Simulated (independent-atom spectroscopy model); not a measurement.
Calculated for a thin film: kinematic factor at the mean atomic weight, Rutherford cross section in the laboratory frame with L'Ecuyer screening, area = atoms × cross section. Energy loss, isotope splitting and nuclear resonances are left out, resolution is ideal, and atoms about as light as the ion give no peak. Conditions: 1 MeV ⁴He ions, scattering angle 160°.

Task: Every element of the compound shows at least one peak. Which elements are present, and in what ratio?

```tsv
energy (keV)	relative intensity
260	11.1
722	91.4
737	100.0
```

In this model the signal per atom, relative to the largest, is 0.0554 for the peak at 260, 0.914 for the peak at 722, 1.00 for the peak at 737.

Result: TiVC₂. Assignments: 260 C, 722 Ti, 737 V. Intensity over signal per atom gives C 11.1/0.0554 ≈ 200, Ti 91.4/0.914 ≈ 100, V 100.0/1.00 ≈ 100, in the ratio 2 : 1 : 1.
